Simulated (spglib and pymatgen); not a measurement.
**SnP in Fm-3m**

Space group Fm-3m (No. 225); a = b = c = 5.559 Å, α = β = γ = 90.00°

```json
[
 {"atom": "Sn", "site": "4b", "symmetry": "m-3m", "x": "0.5000", "y": "0.5000", "z": "0.5000"},
 {"atom": "P", "site": "4a", "symmetry": "m-3m", "x": "0.0000", "y": "0.0000", "z": "0.0000"}
]
```

The cell is strained by -2 % along [111]; perpendicular directions and fractional coordinates are kept.

Problem. What space group results, and how do the sites split?

Solution. Trigonal, point group -3m (order 12, from 48), Pearson symbol hR2. Sites in one of the equivalent settings:

Space group R-3m, hexagonal axes (No. 166); a = b = 3.9306 Å, c = 9.4353 Å, α = β = 90.00°, γ = 120.00°

```json
[
 {"atom": "Sn", "site": "3b", "symmetry": "-3m", "x": "0.0000", "y": "0.0000", "z": "0.5000"},
 {"atom": "P", "site": "3a", "symmetry": "-3m", "x": "0.0000", "y": "0.0000", "z": "0.0000"}
]
```

Structure: Materials Project mp-475, relaxed with DFT. Analysis: spglib and pymatgen, 0.01 Å.
